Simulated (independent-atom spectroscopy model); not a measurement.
**X-ray reflectivity of CuO / GaAs / WO₃ / InP**

Model calculation of the specular X-ray reflectivity by Parratt recursion with Névot-Croce roughness and Henke factors; no beam divergence or background; θ is the grazing angle of incidence, not 2θ. Photon energy 6930.3 eV; layers from the top.

```csv
layer,density (g/cm³),thickness (nm),roughness of its top (nm)
CuO,6.18,2.16,0.56
GaAs,4.63,2.42,0.21
WO₃,7.03,39.9,0.1
InP,4.81,substrate,0.47
```

```
θ (°)  log₁₀ R
 0.08    -0.01
 0.11    -0.01
 0.14    -0.01
 0.17    -0.02
  0.2    -0.02
 0.23    -0.02
 0.26    -0.03
 0.29    -0.04
 0.32    -0.06
 0.35    -0.08
 0.38    -0.16
 0.41    -0.48
 0.44    -0.86
 0.47    -1.37
  0.5    -1.43
 0.53    -2.05
 0.56    -1.85
 0.59    -2.22
 0.62    -2.41
 0.65    -2.15
 0.68    -2.53
 0.71    -2.47
 0.74    -2.24
 0.77    -2.48
  0.8    -2.55
 0.83    -2.30
 0.86    -2.39
 0.89    -2.61
 0.92    -2.44
 0.95    -2.39
 0.98    -2.59
 1.01    -2.64
 1.04    -2.50
 1.07    -2.57
  1.1    -2.78
 1.13    -2.74
 1.16    -2.66
 1.19    -2.80
 1.22    -2.99
 1.25    -2.91
 1.28    -2.89
 1.31    -3.08
 1.34    -3.24
 1.37    -3.14
  1.4    -3.18
 1.43    -3.44
 1.46    -3.56
 1.49    -3.44
 1.52    -3.54
 1.55    -3.89
```

The reflectivity stays below one half from 0.41° on. Away from its ends the grid shows 10 minima deeper than 0.02 in log₁₀ R, and log₁₀ R is -3.9 at 1.55°. Above the critical angle this step would barely resolve the fastest fringes.
